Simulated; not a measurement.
## Hf3NbO2: balancing the decomposition

The calculation used DFT PBE, scalar-relativistic, plane waves, PAW. All cells share a 420 eV cutoff and Γ-centred k meshes spaced at most about 0.3 Å⁻¹ (about 0.25 or finer for metals, 2π included). No spin polarisation.

The zero of energy is the elements' standard structures at the same level (O₂ as a molecule); no fitted shifts are applied.

Temperature and zero-point effects are left out. Spin–orbit coupling, which can matter for Hf, is left out. In Hf3NbO2 P-3m1 an odd number of electrons in the primitive cell allows no gap without spin; a larger cell or a magnetic state could open one. A magnetic state wasn't ruled out in cells without spin, among them Hf3NbO2 P-3m1.

A trial structure of Hf3NbO2 (reached from: Sn2Pd3Au type (P-3m1); relaxed: space group P-3m1 (No. 164), a = 3.363 Å, c = 10.577 Å) has a formation energy of -1.401 eV/atom. At its composition the lowest mixture among the elements and 11 reference phases computed alike (others may be missing) consists of these:

| phase | source | ΔE_f (eV/atom) |
| --- | --- | --- |
| Hf (solid) | element | -0.001 |
| Nb (solid) | element | 0.000 |
| HfO2 (P2_1/c) | Materials Project | -3.461 |

The lowest database cell of Hf (-0.001) lies slightly below the reference, hence the non-zero entry.

Question: Write the balanced decomposition and find its energy per atom, per formula unit and per mole of formula units.

Answer: Balancing Hf, Nb and O gives Hf3NbO2 → 2 Hf + Nb + HfO2. The left side holds 6 atoms, and the products take 2/6 (Hf), 1/6 (Nb) and 3/6 (HfO2) of them. The mixture therefore lies at 2/6 × (-0.001) + 1/6 × (0.000) + 3/6 × (-3.461) = -1.731 eV/atom. The reaction energy is -1.731 − (-1.401) = -0.330 eV/atom. Times 6 atoms that is -1.980 eV per Hf3NbO2, and times 96.485 it is -191 kJ per mole of Hf3NbO2. Decomposition is downhill, so the trial structure is unstable against this mixture.
